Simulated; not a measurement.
## MoS2 with Si replacing Mo: gradients before and after relaxing the atoms

Start: a supercell of MoS2 (space group P6_3/mmc) built from a COD entry, with all atoms left at the host's positions.

```
Si Mo S
1.0
     9.50700    0.00000    0.00000
    -3.16900    5.48887    0.00000
     0.00000    0.00000   12.32400
Si Mo S
1 11 24
Cartesian
  0.0000 1.8296 3.0810
  -1.5845 4.5741 3.0810
  3.1690 1.8296 3.0810
  1.5845 4.5741 3.0810
  6.3380 1.8296 3.0810
  4.7535 4.5741 3.0810
  1.5845 0.9148 9.2430
  0.0000 3.6592 9.2430
  4.7535 0.9148 9.2430
  3.1690 3.6592 9.2430
  7.9225 0.9148 9.2430
  6.3380 3.6592 9.2430
  0.0000 1.8296 7.6779
  -1.5845 4.5741 7.6779
  3.1690 1.8296 7.6779
  1.5845 4.5741 7.6779
  6.3380 1.8296 7.6779
  4.7535 4.5741 7.6779
  1.5845 0.9148 1.5159
  0.0000 3.6592 1.5159
  4.7535 0.9148 1.5159
  3.1690 3.6592 1.5159
  7.9225 0.9148 1.5159
  6.3380 3.6592 1.5159
  0.0000 1.8296 10.8081
  -1.5845 4.5741 10.8081
  3.1690 1.8296 10.8081
  1.5845 4.5741 10.8081
  6.3380 1.8296 10.8081
  4.7535 4.5741 10.8081
  1.5845 0.9148 4.6461
  0.0000 3.6592 4.6461
  4.7535 0.9148 4.6461
  3.1690 3.6592 4.6461
  7.9225 0.9148 4.6461
  6.3380 3.6592 4.6461
```

Atoms are numbered from 1 in the order listed; like atoms form one site, named after its first atom.

Level of theory: DFT, PBE, plane waves and PAW, scalar-relativistic, 420 eV cutoff, Γ-centred 3×4×2 k-points, Fermi–Dirac smearing 0.01 eV.

The largest force at the start is 1.1 eV/Å. Relaxing the ions at fixed cell moves them by 0.100 Å at most (atom 23, S) and 0.042 Å rms.

```
site  atom  moved (Å)              first shell before                    first shell after  V_zz before (10²¹ V/m²)  η before
  Si     1      0.028                   6 S at 2.41 Å                   6 S at 2.33–2.34 Å                    -1.65      0.12
 Mo2     2      0.019                   6 S at 2.41 Å                   6 S at 2.39–2.40 Å                   -10.23      0.34
 Mo3     3      0.066                   6 S at 2.41 Å                   6 S at 2.39–2.42 Å                    -9.75      0.16
 Mo6     6      0.073                   6 S at 2.41 Å                   6 S at 2.39–2.42 Å                    -9.47      0.36
 S19    19      0.067  2 Mo at 2.41 Å, 1 Si at 2.41 Å  1 Si at 2.34 Å, 2 Mo at 2.39–2.42 Å                    -3.51      0.14
 S20    20      0.073  2 Mo at 2.41 Å, 1 Si at 2.41 Å  1 Si at 2.33 Å, 2 Mo at 2.40–2.42 Å                    -3.37      0.18
 S21    21      0.040                  3 Mo at 2.41 Å                       3 Mo at 2.39 Å                    -4.21      0.20
 S22    22      0.026                  3 Mo at 2.41 Å                  3 Mo at 2.39–2.41 Å                    -5.27      0.09
 S23    23      0.100  1 Si at 2.41 Å, 2 Mo at 2.41 Å  1 Si at 2.34 Å, 2 Mo at 2.42–2.43 Å                    -3.77      0.23
 S24    24      0.005                  3 Mo at 2.41 Å                  3 Mo at 2.39–2.40 Å                    -5.66      0.01
```

(1) How do the gradients change?

## Answers

(1) 

| site | atom | V_zz after | η after | change of V_zz |
| --- | --- | --- | --- | --- |
| Si | 1 | -1.96 | 0.15 | -0.31 |
| Mo2 | 2 | -12.94 | 0.58 | -2.71 |
| Mo3 | 3 | -9.04 | 0.32 | +0.71 |
| Mo6 | 6 | -9.84 | 0.48 | -0.37 |
| S19 | 19 | -4.80 | 0.40 | -1.29 |
| S20 | 20 | -4.84 | 0.46 | -1.47 |
| S21 | 21 | -4.12 | 0.07 | +0.09 |
| S22 | 22 | -5.48 | 0.33 | -0.21 |
| S23 | 23 | -6.15 | 0.10 | -2.38 |
| S24 | 24 | -6.02 | 0.11 | -0.36 |

The largest change of V_zz is on Mo2, from -10.23 to -12.94. In per cent, |V_zz| changes by -7 to +26 on Mo, -2 to +63 on S (all sites that start above 2). Where |V_zz| stays above 0.1, η moves most on S20, from 0.18 to 0.46. The table leaves out 14 of the 24 sites, with |V_zz| up to 9.92; their tensors move by 0.82 at most along any direction. The statements above cover all sites. The host's own positions weren't relaxed first, so part of the change far from the defect can be the host's relaxation.

The run isn't spin-polarised, and a state with spin may lie lower. The defect repeats with the cell of 36 atoms, so it feels its images: sites between two images don't show the values beside a lone defect, and zeros or small values of η there can come from the images' arrangement. Mo and S carry a gradient in the pure host already, so the values there aren't the defect's effect alone. The shape of the repeated cell lowers the symmetry of the defect's site from -6m2 to m, so η and the spread among like neighbours partly reflect the cell. The defect cell has no gap above 0.1 eV on its mesh, so the values can hang on the smearing and the k-mesh. Without spin–orbit coupling (the program notes it for Mo) the gradients can shift by some per cent, and by up to a factor of two as the program warns.
Before: The neighbours have not yet relaxed around the defect (largest force 1.1 eV/Å), and relaxing can change the values around it severalfold.
After: The relaxation keeps the site symmetry m of the start, so the impurity can move only within its mirror plane; a distortion that would localise the partly filled state isn't explored.

Time and hardware: of two timed runs behind this (inputs of 36 atoms), the shorter took 2 min of wall time and the longer 5 min, on 4 threads of Arm Neoverse V2. Launch command: `dft run input.yaml --threads 4 --pin off --max-ram 8192MiB --backend cpu --events-out ev --progress --plain --runs-dir out`. The machines were shared, and the program was a development build.
